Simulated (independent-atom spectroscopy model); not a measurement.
## Angle-resolved photoemission from 1.8 nm La on SiC

Calculated: angle-resolved photoelectron peak ratio of a uniform film on a substrate, with effective attenuation lengths from TPP-2M inelastic mean free paths (nominal band gaps) corrected for elastic scattering by the single-scattering albedo, Dirac-Hartree-Slater cross sections, magic-angle geometry in the dipole approximation. Angles are from the surface normal. Film La (5.7 g/cm³) on SiC (3.21 g/cm³), photon energy 9251.7 eV, peaks La 2p3/2 (film) and Si 1s (substrate).

Attenuation lengths: 5.32 nm for the film peak in the film, 9.69 nm for the substrate peak in the film and 11.2 nm in the substrate.

The ratio is R = R∞·[1 − exp(−d/(L_f cos θ))]/exp(−d/(L_s cos θ)), with L_f and L_s the first two lengths and R∞ = 2.799 the ratio of the bulk signals, which holds the third.

```csv
emission angle (°),film/substrate ratio
0,0.968
10,0.983
20,1.03
30,1.12
40,1.27
45,1.38
50,1.53
55,1.72
```
